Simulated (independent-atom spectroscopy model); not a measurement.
Simulated: angle-resolved photoelectron peak ratio of a uniform film on a substrate, with effective attenuation lengths from TPP-2M inelastic mean free paths (nominal band gaps) corrected for elastic scattering by the single-scattering albedo, Dirac-Hartree-Slater cross sections, magic-angle geometry in the dipole approximation. Angles are from the surface normal. Film Rh (12.06 g/cm³) on MgO (3.58 g/cm³), photon energy 1486.7 eV, peaks Rh 3d5/2 (film) and Mg 1s (substrate).

Attenuation lengths: 1.22 nm for the film peak in the film, 0.345 nm for the substrate peak in the film and 0.545 nm in the substrate.

Q: The model is R = R∞·[1 − exp(−d/(L_f cos θ))]/exp(−d/(L_s cos θ)), with L_f and L_s the lengths of the film and substrate peaks in the film, and R∞ = 2.122 the ratio of the two bulk signals. How thick is the film?

```
emission angle (°)  film/substrate ratio
                 0                  4.88
                10                  5.08
                20                  5.74
                30                  7.16
                40                  10.2
                45                  13.1
                50                  17.9
                55                  26.9
```

A: d = 0.61 nm. At normal emission 1 − exp(−d/L_f) = 0.393 and exp(−d/L_s) = 0.171, which gives R ≈ 4.88.
